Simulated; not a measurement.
## What moves the field gradients of Li7BiO6?

Cell of run 1: a computed structure from the Materials Project (it need not be an observed phase), atoms as given.

Space group R3:H (No. 146); a = 5.6048, c = 15.0497 Å, γ = 120.00°.

```
site  Wyckoff  site symmetry       x       y       z
 Li1       9b              1  0.3275  0.0476  0.5495
 Li2       9b              1  0.0600  0.6779  0.4494
 Li4       3a             3.  0.0000  0.0000  0.3491
  Bi       3a             3.  0.0000  0.0000  0.9981
  O9       9b              1  0.3413  0.0481  0.4166
 O10       9b              1  0.0310  0.6558  0.5788
```

One atom of each set is listed; the run and its k-mesh use a cell of 14 atoms with edges of 5.97, 5.97, 5.97 Å.

Relaxed positions (PBE, cell held):

Li1 (0.3269, 0.0468, 0.5496)
Li2 (0.0598, 0.6773, 0.4494)
Li4 (0.0000, 0.0000, 0.3483)
Bi (0.0000, 0.0000, 0.9982)
O9 (0.3399, 0.0466, 0.4165)
O10 (0.0298, 0.6555, 0.5790)

All runs are DFT with the program (plane waves and PAW, scalar-relativistic unless spin–orbit coupling is named, Γ-centred meshes, Fermi–Dirac smearing where given) in this cell.

Run 1: PBE, atoms as given; 420 eV, 5×5×5 k-points, smearing 0.02 eV.
Run 2: PBE, atoms relaxed; 420 eV, 5×5×5 k-points, smearing 0.02 eV.
Run 3: r2SCAN, at the relaxed atoms; 500 eV, 5×5×5 k-points, smearing 0.02 eV.
Run 4: PBE with spin–orbit coupling, at the relaxed atoms; 420 eV, 5×5×5 k-points, smearing 0.02 eV.

| run | Li1 V_zz (η) | Li2 V_zz (η) | Bi V_zz (η) | O9 V_zz (η) | O10 V_zz (η) |
| --- | --- | --- | --- | --- | --- |
| 1 | -0.15 (0.70) | -0.15 (0.26) | -5.04 (0.00) | 9.26 (0.18) | 8.92 (0.25) |
| 2 | -0.15 (0.72) | -0.15 (0.31) | -4.70 (0.00) | 9.34 (0.18) | 8.97 (0.25) |
| 3 | ? | ? | ? | ? | ? |
| 4 | -0.15 (0.72) | -0.15 (0.30) | -4.33 (0.00) | 9.53 (0.18) | 9.18 (0.24) |

V_zz in 10²¹ V/m²; 5 of the 6 sets of like atoms are followed.

Task: Estimate the row of run 3.

Result: Li1: -0.15 (0.77); Li2: -0.15 (0.37); Bi: -4.90 (0.00); O9: 9.60 (0.18); O10: 9.16 (0.24). It lies nearest to run 2, from whose tensors on these sites it differs by 0.26 at most (largest principal value of the difference, on O9). Taken one at a time, spin–orbit coupling moves the tensors on these sites by up to 0.36 (largest principal value of the change, on Bi), the positions of the atoms (as given or relaxed) by 0.35 (Bi), the functional (r2SCAN with its higher cutoff) by 0.26 (O9).

With these PAW files V_zz is typically within 2 to 3 % of all-electron values, but misses above 10 % occur on Li. In run 3 the atoms aren't at the calculated equilibrium (largest force 0.31 eV/Å).

Time and hardware: 4 timed runs behind this (inputs of 14 atoms) needed 17 s to 1.9 min of wall time each, on one thread of Intel Xeon 6975P-C (Granite Rapids). Launch command: `dft run input.yaml --threads 1 --pin off --max-ram 2560MiB --backend cpu --events-out ev --progress --plain --runs-dir out`. The hosts were shared, and the program was a development build.
